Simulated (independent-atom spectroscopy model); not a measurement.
X-ray reflectivity of BaTiO₃ / CeO₂ / PbS / Ir / GaN

Calculated: specular X-ray reflectivity by Parratt recursion with Névot-Croce roughness and Henke factors; no beam divergence or background; θ is the grazing angle of incidence, not 2θ. Photon energy 10000 eV; layers from the top.

```csv
layer,density (g/cm³),thickness (nm),roughness of its top (nm)
BaTiO₃,5.16,11.3,0.37
CeO₂,6.98,4.59,0.14
PbS,7.04,2.31,0.72
Ir,21.69,23.4,0.77
GaN,6.15,substrate,0.59
```

```csv
θ (°),log₁₀ R
0.07,-0.02
0.09,-0.03
0.11,-0.03
0.13,-0.04
0.15,-0.05
0.17,-0.06
0.19,-0.07
0.21,-0.09
0.23,-0.12
0.25,-0.17
0.27,-0.28
0.29,-0.56
0.31,-0.87
0.33,-0.48
0.35,-0.34
0.37,-0.34
0.39,-0.43
0.41,-0.55
0.43,-0.53
0.45,-0.47
0.47,-0.56
0.49,-0.90
0.51,-0.95
0.53,-1.30
0.55,-2.10
0.57,-2.00
0.59,-1.49
0.61,-1.39
0.63,-1.67
0.65,-2.15
0.67,-1.88
0.69,-1.81
0.71,-2.12
0.73,-2.65
0.75,-2.92
0.77,-3.96
0.79,-2.83
0.81,-2.27
0.83,-2.21
0.85,-2.56
0.87,-3.68
0.89,-3.78
0.91,-3.50
0.93,-3.49
0.95,-2.85
0.97,-2.60
0.99,-2.72
1.01,-3.26
1.03,-3.49
1.05,-3.03
1.07,-3.01
1.09,-3.33
1.11,-3.63
1.13,-3.60
1.15,-3.96
1.17,-4.73
1.19,-3.54
1.21,-3.24
1.23,-3.37
1.25,-4.05
```

The reflectivity stays below one half from 0.29° on. Away from its ends the grid shows 9 minima deeper than 0.02 in log₁₀ R, and log₁₀ R is -4.1 at 1.25°.
